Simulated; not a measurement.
CsSrF3 (Pm-3m) from a database of computed structures, relaxed with r2SCAN, was run under altered settings. All numbers are computed, without spin polarisation but where a row says otherwise.

```yaml
crystal:
  lattice:
    - [4.76384, 0.00000, 0.00000]
    - [0.00000, 4.76384, 0.00000]
    - [0.00000, 0.00000, 4.76384]
  atoms:
    - { symbol: Cs, position: [0.00000, 0.00000, 0.00000] }
    - { symbol: Sr, position: [0.50000, 0.50000, 0.50000] }
    - { symbol: F, position: [0.00000, 0.50000, 0.50000] }
    - { symbol: F, position: [0.50000, 0.00000, 0.50000] }
    - { symbol: F, position: [0.50000, 0.50000, 0.00000] }
```

The base run's other keys:
```yaml
kpoints:
  mp_grid: { grid: [2, 2, 2] }
hamiltonian:
  xc: hse06
scf:
  occupations: { method: fixed }
  n_extra_bands: 5
```

It takes 14 iterations with 2103 plane waves at 420 eV and 4 k points, and leaves a mean stress of +0.95 GPa. The gap over this mesh is 8.390 eV. It ran on 4 threads of Arm Neoverse N1 (shared host).

Outcomes, with energy and stress as changes against the base:

| setting | outcome | ΔF (meV/atom) | Δ mean stress (GPa) | gap on the mesh (eV) | iterations | wall time |
| --- | --- | --- | --- | --- | --- | --- |
| PBE hybrid, exx coeff 0.1, omega 0.5 1/Å | converged | – | +0.6 | 6.894 | 10 | 8.2 s |
| scf.mixing.ndim: 30 | converged | 0.0 | 0.0 | 8.390 | 14 | 8.8 s |

A dash marks a value that wasn't obtained or can't be compared. Stress is positive in compression. The base took 8.9 s. The base's mesh is coarse for a hybrid, so its own values aren't converged.

- PBE hybrid, exx coeff 0.1, omega 0.5 1/Å. That is 10 % exact exchange, screened with ω = 0.5 1/Å, against HSE06's 25 % screened at 0.208 1/Å. The mean stress moves by +0.6 GPa and the gap on the mesh by -1.496 eV (to 6.894). Totals of different functionals aren't comparable.

Within 1 meV an atom, 0.1 GPa and 0.005 eV of the base stay: scf.mixing.ndim: 30.

Spin-orbit coupling is left out.

The stress of a hybrid is loosely converged in these runs.

The meshes of the hybrids are coarse, so their gaps aren't converged to the digits shown.
